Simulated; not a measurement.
# Magnetic orders of ScCo

Method: DFT r2SCAN, scalar-relativistic, plane waves, PAW.

```xyz
2
Lattice="3.1450 0.0000 0.0000 0.0000 3.1450 0.0000 0.0000 0.0000 3.1450" Properties=species:S:1:pos:R:3 pbc="T T T"
Sc    1.5725    1.5725    1.5725
Co    0.0000    0.0000    0.0000
```

```
plane-wave cutoff                               : 500 eV
Γ-centred k-mesh                                : 14×14×14
occupation rule                                 : Gaussian smearing, 0.1 eV
list of starting moments (μB, in atom order)    : 0 3
check for lower electronic states after the SCF : off
```

A propagation vector, in units of the reciprocal vectors, doubles the cell, which takes an equally dense mesh. r2SCAN tends to overstate moments in metals, so a weak moment here may be absent in the real material. Site moments are spin moments in atom-centred spheres that scale with the neighbour distance. The states are those that the runs reached from these starts; a lower one can exist.

Q: Order the starts by the energy of the state that they reach, lowest first.
A. no spin
B. antiferromagnetic, doubled cell, propagation vector (0, 0, 1/2)
C. ferromagnetic

A: B (0.00 meV/atom), C (10.3 meV/atom), A (81.7 meV/atom).

| start | ends | energy above lowest (meV/atom) | site moments (μB) | gap on mesh (eV) | P (GPa) |
| --- | --- | --- | --- | --- | --- |
| no spin | non-magnetic | 81.7 | none over 0.05 | metal | -5.3 |
| ferromagnetic | ferrimagnetic | 10.3 | Sc -0.39, Co +1.11 | metal | -0.8 |
| antiferromagnetic, doubled cell, propagation vector (0, 0, 1/2) | antiferromagnetic | 0.00 | Co +1.18, Co -1.18 | metal | -0.7 |

Cost: 3 runs of about 1.5 core-minutes in all, on AMD EPYC 7B13 (Zen 3) (shared hosts).